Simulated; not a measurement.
Nb (bcc, W type)

```xyz
1
Lattice="-1.6361 1.6361 1.6361 1.6361 -1.6361 1.6361 1.6361 1.6361 -1.6361" Properties=species:S:1:pos:R:3 pbc="T T T"
Nb     0.0000     0.0000     0.0000
```

The slice is a {211} plane (indices of the conventional cell) through the point (0.000, 0.000, 0.000) (fractional), spanned by u = [111] and v = [1 0 -1] in vectors of this cell: u (2.83 Å) and v (4.63 Å, at 90° to u). It covers one period; positions are fractions (u, v).

The numbers are results of PBEsol (plane waves to 420 eV, PAW, scalar-relativistic), not measurements. k mesh 19×19×19. These are valence fields of a PAW run, semicore shells included where kept as valence: close to a nucleus they are smooth pseudo fields. Nb is run without spin polarisation. Nb was relaxed with its symmetry unable to fall. The relaxation of Nb began in P-1 and ended in this group.

Three fields on this plane, each scaled to ten steps between its own extremes (0 low, 9 high; the total valence density on a logarithmic scale, the potential cut 8 eV below its top; x marks points blanked near nuclei; v = 0 in the bottom row):

Map A
```
|xxxxxxx9532359xxxxxx|
|xxxxxxx8532358xxxxxx|
|xxxxxxx6422246xxxxxx|
|xxxxxx852111258xxxxx|
|xxxxx85311111358xxxx|
|xxxx8532100012358xxx|
|98764311000001134678|
|54432110000000112344|
|22211100000000011122|
|11111000000000001111|
|00000011111111100000|
|00000111111111110000|
|00001111222221111000|
|00001112222222111000|
|00001122222222211000|
|00001122233322211000|
|00001122222222211000|
|00001112222222111000|
|00001111222221111000|
|00000111111111110000|
|00000011111111100000|
|11111000000000001111|
|22211100000000011122|
|54432110000000112344|
|98764311000001134678|
|xxxx8532100012358xxx|
|xxxxx85311111358xxxx|
|xxxxxx852111258xxxxx|
|xxxxxxx6422246xxxxxx|
|xxxxxxx8532358xxxxxx|
|xxxxxxx9532359xxxxxx|
|xxxxxxxx63336xxxxxxx|
```

Map B
```
|xxxxxxx4112114xxxxxx|
|xxxxxxx2012102xxxxxx|
|xxxxxxx1023201xxxxxx|
|xxxxxx201343102xxxxx|
|xxxxx20025652002xxxx|
|xxxx1001468641001xxx|
|32100013689863100012|
|00001246899986421000|
|22223467899987643222|
|55556677778777766555|
|77776666666666666777|
|88766555444445556678|
|77655443333333445567|
|66543322222222233456|
|55433222222222223345|
|54432222211122222344|
|55433222222222223345|
|66543322222222233456|
|77655443333333445567|
|88766555444445556678|
|77776666666666666777|
|55556677778777766555|
|22223467899987643222|
|00001246899986421000|
|32100013689863100012|
|xxxx1001468641001xxx|
|xxxxx20025652002xxxx|
|xxxxxx201343102xxxxx|
|xxxxxxx1023201xxxxxx|
|xxxxxxx2012102xxxxxx|
|xxxxxxx4112114xxxxxx|
|xxxxxxxx11111xxxxxxx|
```

Map C
```
|xxxxxxx0034300xxxxxx|
|xxxxxxx0034300xxxxxx|
|xxxxxxx0255520xxxxxx|
|xxxxxx004676400xxxxx|
|xxxxx00367876300xxxx|
|xxxx0025789875200xxx|
|00000357899987530000|
|01134678999998764311|
|55567789999999877655|
|77778888999998888777|
|88888888888888888888|
|99988877777777788899|
|99988766655566678899|
|99887665544455667889|
|98877654444444567788|
|98876654443444566788|
|98877654444444567788|
|99887665544455667889|
|99988766655566678899|
|99988877777777788899|
|88888888888888888888|
|77778888999998888777|
|55567789999999877655|
|01134678999998764311|
|00000357899987530000|
|xxxx0025789875200xxx|
|xxxxx00367876300xxxx|
|xxxxxx004676400xxxxx|
|xxxxxxx0255520xxxxxx|
|xxxxxxx0034300xxxxxx|
|xxxxxxx0034300xxxxxx|
|xxxxxxxx02320xxxxxxx|
```

Task: Assign the maps to these fields: electron localisation function (ELF); valence electron density; electrostatic potential energy of an electron, from the cell's mean.

Result: A is the valence electron density; B is the electron localisation function (ELF); C is the electrostatic potential energy of an electron, from the cell's mean.
